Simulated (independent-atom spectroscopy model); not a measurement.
X-ray fluorescence of NbN

Material: NbN, density 8.47 g/cm³ (nominal value). Calculated with the Sherman equation for a thick sample under monochromatic light: primary fluorescence only, ideal detector. Only a fixed set of main lines is modelled (Kα, Kβ; from Sc Lℓ, Lη, Lα, Lβ1-4,6,15, Lγ1-3; from Gd Mα and Mβ, which are rough), and Siegbahn partners within 80 eV are merged at their weighted mean. Lines under 1 keV or 0.3 % are left out.

Conditions: 59.54 keV photons, incidence 45°, take-off 45° from the surface.

```tsv
energy (keV)	assignment	relative intensity	depth (μm)
16.521	Nb Kα2	51.7	39
16.615	Nb Kα1	100.0	39
18.617	Nb Kβ1,3	32.4	50
18.952	Nb Kβ2	5.0	52
```

The depth is the 1/e sampling depth of each line in this geometry.

No peak is listed for N: its lines are not excited, lie outside the range or fall under the cut.
